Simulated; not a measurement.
Simulated powder pattern, Co Kα, λ = 1.79026 Å (kinematic, ideal powder, no thermal factors, no anomalous dispersion; the 30 strongest lines at most, above 1 %, up to 2θ = 90°):

```tsv
2θ (°)	I/Imax (%)
39.82	37
40.66	15
41.96	53
43.90	100
46.21	86
51.97	7.4
55.35	15
62.96	9.9
67.16	3.5
71.72	33
76.34	20
81.33	17
85.31	4.3
85.86	1.8
86.72	41
88.04	14
89.67	14
```

The pattern belongs to a structure relaxed with PBEsol (plane waves, PAW).

Problem. Which of these materials gives this?
(A) LiCl, rock salt
(B) Li, 9R (Sm type)
(C) Cs, fcc (Cu type)
(D) LiF, zinc blende

Solution. B, Li, 9R (Sm type)

Problem. Give the lattice parameters.

Solution. a = 3.056 Å, c = 22.499 Å.

Space group R-3m (9R (Sm type)). The workflow started from a Materials Project entry (that database holds measured and hypothetical structures alike); the Crystallography Open Database files this formula in space group No. 166, but the cells were not matched. It is not the phase usual at ambient conditions (space group No. 229). Symmetry was held in the PBEsol relaxation; whether a distortion lowers the energy is not shown. Axis ratios of metals converge slowly with the k-mesh, so a and c are less sure than the volume.

Potentials: the earlier of the program's two PAW sets. The files were generated under PBE; for other functionals the program regenerates the frozen cores, and for LDA and PBEsol the local potential too.
